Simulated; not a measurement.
Data:

Rb3FeF6:
```
Rb3FeF6
1.0
    0.00000     4.54458     4.54458
    4.54458     0.00000     4.54458
    4.54458     4.54458     0.00000
Rb Fe F
3 1 6
Direct
  0.25000   0.25000   0.25000
  0.75000   0.75000   0.75000
  0.50000   0.50000   0.50000
  0.00000   0.00000   0.00000
  0.78703   0.21297   0.21297
  0.21297   0.78703   0.78703
  0.21297   0.78703   0.21297
  0.78703   0.21297   0.78703
  0.21297   0.21297   0.78703
  0.78703   0.78703   0.21297
```
The run is spin-polarised.

This is the r²SCAN-relaxed structure.

**Question.** All from r²SCAN (plane waves, PAW), unless another level is named. Predict the Bader charges.

**Answer.** Rb +0.89 to +0.92, Fe +2.07, F -0.80 e.

Space group Fm-3m. The workflow started from a Materials Project entry (that database holds measured and hypothetical structures alike); the Crystallography Open Database copy checked does not list it. Its standing as an ambient phase is unchecked. Symmetry was held in the r²SCAN relaxation; whether a distortion lowers the energy is not shown. Magnetic state: ferromagnetic, chosen from 3 collinear starts compared on coarse meshes (ties went to the first, and starts can fall back to one state), not a proven ground state. Other orbital occupations within this spin state were not tried. No Hubbard U is applied.

Potentials: the later of the program's two PAW sets.
